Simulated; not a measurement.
Calculated field gradients at the nuclei for GePt under strain

The cell is an entry of the Crystallography Open Database (COD), relaxed with PBE at fixed cell and then changed (z stretched by 2 %, ions relaxed).

```cif
data_structure
_symmetry_space_group_name_H-M 'P 1'
_symmetry_Int_Tables_number 1
_cell_length_a 5.7320
_cell_length_b 3.7010
_cell_length_c 6.2098
_cell_angle_alpha 90.000
_cell_angle_beta 90.000
_cell_angle_gamma 90.000
_cell_volume 131.73
loop_
_atom_site_label
_atom_site_type_symbol
_atom_site_fract_x
_atom_site_fract_y
_atom_site_fract_z
_atom_site_occupancy
Ge1 Ge 0.81480 0.75000 0.58646 1
Ge2 Ge 0.18520 0.25000 0.41354 1
Ge3 Ge 0.68520 0.25000 0.08646 1
Ge4 Ge 0.31480 0.75000 0.91354 1
Pt5 Pt 0.99979 0.75000 0.19173 1
Pt6 Pt 0.00021 0.25000 0.80827 1
Pt7 Pt 0.50021 0.25000 0.69173 1
Pt8 Pt 0.49979 0.75000 0.30827 1
```

Sites (sets of like atoms) are named by element and the number of their first atom in this list.

Method: Kohn–Sham DFT, PBE, plane waves and PAW, scalar-relativistic, 420 eV cutoff, Γ-centred 8×13×8 k-points, Fermi–Dirac smearing 0.05 eV.

V_zz is the principal component of the electric field gradient with the largest magnitude, η = (V_xx − V_yy)/V_zz and C_Q = eQV_zz/h.

73Ge: I = 9/2, Q = -196.0 mb. Q values from Pyykkö, Mol. Phys. 116, 1328 (2018).

| site | atoms (order as listed) | first shell | V_xx, V_yy, V_zz (10²¹ V/m²) | η | C_Q (MHz) |
| --- | --- | --- | --- | --- | --- |
| Ge | 1, 2, 3, 4 | 6 Pt at 2.50–2.67 Å, 2 Ge at 3.01 Å | 0.008, 6.90, -6.91 | 1.00 | 32.7 |
| Pt | 5, 6, 7, 8 | 6 Ge at 2.50–2.67 Å, 4 Pt at 2.96–3.02 Å | -1.17, -3.69, 4.87 | 0.52 | – |

Pt has no stable isotope with a ground-state quadrupole moment in the table, so no C_Q is given.

The run finds no gap above 0.1 eV (a metal, or nearly one), so the gradients can move by 10 % or more with the k-mesh. Spin–orbit coupling is left out, which by the program's warning shifts gradients at and beside heavy atoms such as Pt by some per cent, and by up to a factor of two. Where η is near 1 the sign of V_zz means little.

Timing: the run behind this (8 atoms in its input) took 2.5 min of wall time on one thread of Intel Xeon 6975P-C (Granite Rapids), with a peak memory of 1.6 GiB. Command: `dft run input.yaml --threads 1 --pin off --max-ram 3072MiB --backend cpu --events-out ev --progress --plain --runs-dir out`. The host was shared with other jobs. The program was a development build.
